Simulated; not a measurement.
BRh (CsCl type, Pm-3m), the unnamed program at the PBEsol level (PAW), all energies at zero smearing, with the estimated change up to a 700 eV cutoff added, with one set of potentials and settings (totals compare only within such a set). Cell of 2 atoms (1 Rh, 1 B): -6491.579 eV.

| element | reference phase | E (eV/atom) |
|---|---|---|
| Rh | Fm-3m, 1 atoms in the cell | -6338.7923 |
| B | R-3m, 12 atoms in the cell | -152.6704 |

Formation energy per atom, worked out: (-6491.579 − 1×(-6338.7923) − 1×(-152.6704))/2 = -0.058 eV/atom (-6 kJ per mol of atoms), at 0 K, without zero-point energy or fitted corrections.

The cell is a constructed one: a structure type filled with these elements; neither database checked (COD, Materials Project) lists it. Its standing as an ambient phase is unchecked. The cell was relaxed with PBEsol under the symmetry of its start. At this level the phase is dynamically unstable (imaginary phonons). The run is not spin-polarised. The references are the lowest solids computed at this level, not always the standard phases.

Potentials: the earlier of the program's two PAW sets. The files were generated under PBE; for other functionals the program regenerates the frozen cores, and for LDA and PBEsol the local potential too.
